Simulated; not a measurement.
**Relaxation of NbAu2**

The calculation used DFT PBEsol, scalar-relativistic, plane waves, PAW. (420 eV cutoff, 12×12×16 k-mesh, Gaussian smearing of 0.10 eV, no spin polarisation)

What was changed: biaxial strain in the a-b plane, c and atoms relaxed: -2.0 %.

Spin–orbit coupling is left out, which can shift energies with elements as heavy as these.

Input:

```yaml
crystal:
  lattice:
    - [4.5293094953, 0.0, 0.0]
    - [-2.2646547477, 3.9224970845, 0.0]
    - [0.0, 0.0, 2.7608594194]
  atoms:
    - { symbol: Nb, position: [0.0, 0.0, 0.0] }
    - { symbol: Au, position: [0.3333333333, 0.6666666667, 0.5] }
    - { symbol: Au, position: [0.6666666667, 0.3333333333, 0.5] }
basis:
  ecutwfc: 420
kpoints:
  mp_grid: { grid: [12, 12, 16] }
hamiltonian:
  xc: pbesol
scf:
  occupations: { method: gaussian, width: 0.1 }
output:
  forces: true
  stress: true
  eigenvalues: true
relax:
  adjacent_minimum: "off"
  f_tol: 0.008
  max_steps: 40
  cell: { stress_tol: 0.05, fix: [a, b, gamma] }
```

F is the free energy. Steps run on the plane waves of an earlier cell, but the last one, and at times one on the way, on a freshly chosen basis, so a repeated geometry can differ a little in energy. The held parts of the cell keep their stress, so P needn't end at zero.

Steps:

| step | F − F(1) (eV) | largest force component (eV/Å) | V (Å³/atom) | P (GPa) |
| --- | --- | --- | --- | --- |
| 1 | 0.0000 | 0.000 | 16.350 | 6.69 |
| 2 | 0.0000 | 0.000 | 16.326 | 7.00 |
| 3 | 0.0000 | 0.000 | 16.339 | 6.83 |
| 4 | 0.0000 | 0.000 | 16.339 | 6.83 |

Relaxed structure:

```xyz
3
Lattice="4.5293 0.0000 0.0000 -2.2647 3.9225 0.0000 0.0000 0.0000 2.7591" Properties=species:S:1:pos:R:3 pbc="T T T"
Nb    0.0000    0.0000    0.0000
Au    0.0000    2.6150    1.3795
Au    2.2647    1.3075    1.3795
```

The structure is hexagonal, space group P6/mmm (No. 191). The conventional cell has a = 4.529 Å, b = 4.529 Å, c = 2.759 Å, α = 90.00°, β = 90.00°, γ = 120.00°. Nb (site symmetry 6/mmm) is surrounded by 2 Nb at 2.76 Å and 12 Au at 2.96 Å. Around Au (site symmetry -6m2) lie 5 Au at 2.61 to 2.76 Å and 6 Nb at 2.96 Å.

The run converged. The run took of the order of 50 core-seconds.